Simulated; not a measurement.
Given:

MgO:
Space group P4₂/mnm (No. 136); a = b = 5.5104 Å, c = 3.2762 Å, α = β = γ = 90.00°

```csv
atom,site,symmetry,x,y,z
Mg,4g,m.2m,0.1795,0.1795,0.5000
O,4f,m.2m,0.3166,0.3166,0.0000
```

This is the PBEsol-relaxed structure.

Problem. All from the unnamed program at the PBEsol level (PAW), unless another level is named. Estimate the electronic dielectric constant ε∞ (DFPT).

Solution. 3.01 (xx = yy), 2.96 (zz).

Problem. And the static dielectric constant ε0 (ions relaxed, cell fixed)?

Solution. 6.13 (xx = yy), 5.07 (zz).

Problem. Give the Born charges (a third of the trace).

Solution. Mg +1.80, O -1.80 e.

Space group P4_2/mnm. The start of the workflow was typed in or built on a structure type; neither database checked (COD, Materials Project) lists it. It is not the phase usual at ambient conditions (space group No. 225). The PBEsol relaxation kept the symmetry of its start; phonons on a q-mesh show no instability.

Potentials: the later of the program's two PAW sets.
